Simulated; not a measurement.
A relaxation computed with an electronic-structure code, from input to last step.

```yaml
crystal:
  lattice:
    - [0.0, 3.7084875927, 3.7084875927]
    - [3.7084875927, 0.0, 3.7084875927]
    - [3.7084875927, 3.7084875927, 0.0]
  atoms:
    - { symbol: K, position: [0.5, 0.5, 0.5] }
    - { symbol: Cl, position: [0.0, 0.0, 0.0] }
    - { symbol: O, position: [0.1123511944, 0.1123511944, 0.1123511944] }
    - { symbol: O, position: [0.6629464168, 0.1123511944, 0.1123511944] }
    - { symbol: O, position: [0.1123511944, 0.1123511944, 0.6629464168] }
    - { symbol: O, position: [0.1123511944, 0.6629464168, 0.1123511944] }
basis:
  ecutwfc: 420
kpoints:
  mp_grid: { grid: [6, 6, 6] }
hamiltonian:
  xc: pbesol
scf:
  occupations: { method: gaussian, width: 0.02 }
output:
  forces: true
  stress: true
  eigenvalues: true
relax:
  adjacent_minimum: "off"
  f_tol: 0.01
  max_steps: 30
```

```bash
dft run input.yaml --threads 1 --pin off --max-ram 2560MiB --backend cpu --events-out ev --progress --plain --runs-dir out
```

Level of theory: DFT PBEsol, scalar-relativistic, plane waves, PAW.

The volume is held at 0.97 times that of the relaxed cell.

Of 5 frames 5 are shown, positions in Å and forces in eV/Å; the SCF threshold varies from step to step.

```xyz
6
Lattice="0.0000 3.7085 3.7085 3.7085 0.0000 3.7085 3.7085 3.7085 0.0000" Properties=species:S:1:pos:R:3:forces:R:3 pbc="T T T" step=1 free_energy_over_end_meV_per_atom=3.34
K     3.7085    3.7085    3.7085    0.0000    0.0000    0.0000
Cl    0.0000    0.0000    0.0000    0.0000    0.0000    0.0000
O     0.8333    0.8333    0.8333    0.4259    0.4259    0.4259
O     0.8333    2.8752    2.8752    0.4259   -0.4259   -0.4259
O     2.8752    2.8752    0.8333   -0.4259   -0.4259    0.4259
O     2.8752    0.8333    2.8752   -0.4259    0.4259   -0.4259
6
Lattice="0.0000 3.7085 3.7085 3.7085 0.0000 3.7085 3.7085 3.7085 0.0000" Properties=species:S:1:pos:R:3:forces:R:3 pbc="T T T" step=2 free_energy_over_end_meV_per_atom=1.33
K     3.7085    3.7085    3.7085    0.0000    0.0000    0.0000
Cl    0.0000    0.0000    0.0000    0.0000    0.0000    0.0000
O     0.8362    0.8362    0.8362    0.2647    0.2647    0.2647
O     0.8362    2.8723    2.8723    0.2647   -0.2647   -0.2647
O     2.8723    2.8723    0.8362   -0.2647   -0.2647    0.2647
O     2.8723    0.8362    2.8723   -0.2647    0.2647   -0.2647
6
Lattice="0.0000 3.7085 3.7085 3.7085 0.0000 3.7085 3.7085 3.7085 0.0000" Properties=species:S:1:pos:R:3:forces:R:3 pbc="T T T" step=3 free_energy_over_end_meV_per_atom=0.00
K     3.7085    3.7085    3.7085    0.0000    0.0000    0.0000
Cl    0.0000    0.0000    0.0000    0.0000    0.0000    0.0000
O     0.8411    0.8411    0.8411    0.0108    0.0108    0.0108
O     0.8411    2.8674    2.8674    0.0108   -0.0108   -0.0108
O     2.8674    2.8674    0.8411   -0.0108   -0.0108    0.0108
O     2.8674    0.8411    2.8674   -0.0108    0.0108   -0.0108
6
Lattice="0.0000 3.7085 3.7085 3.7085 0.0000 3.7085 3.7085 3.7085 0.0000" Properties=species:S:1:pos:R:3:forces:R:3 pbc="T T T" step=4 free_energy_over_end_meV_per_atom=0.00
K     3.7085    3.7085    3.7085    0.0000    0.0000    0.0000
Cl    0.0000    0.0000    0.0000    0.0000    0.0000    0.0000
O     0.8411    0.8411    0.8411    0.0110    0.0110    0.0110
O     0.8411    2.8674    2.8674    0.0110   -0.0110   -0.0110
O     2.8674    2.8674    0.8411   -0.0110   -0.0110    0.0110
O     2.8674    0.8411    2.8674   -0.0110    0.0110   -0.0110
6
Lattice="0.0000 3.7085 3.7085 3.7085 0.0000 3.7085 3.7085 3.7085 0.0000" Properties=species:S:1:pos:R:3:forces:R:3 pbc="T T T" step=5 free_energy_over_end_meV_per_atom=0.00
K     3.7085    3.7085    3.7085    0.0000    0.0000    0.0000
Cl    0.0000    0.0000    0.0000    0.0000    0.0000    0.0000
O     0.8413    0.8413    0.8413    0.0001    0.0001    0.0001
O     0.8413    2.8672    2.8672    0.0001   -0.0001   -0.0001
O     2.8672    2.8672    0.8413   -0.0001   -0.0001    0.0001
O     2.8672    0.8413    2.8672   -0.0001    0.0001   -0.0001
```

The run took 18 s on 1 thread of Arm Neoverse V2 (shared host), peak memory 0.33 GiB.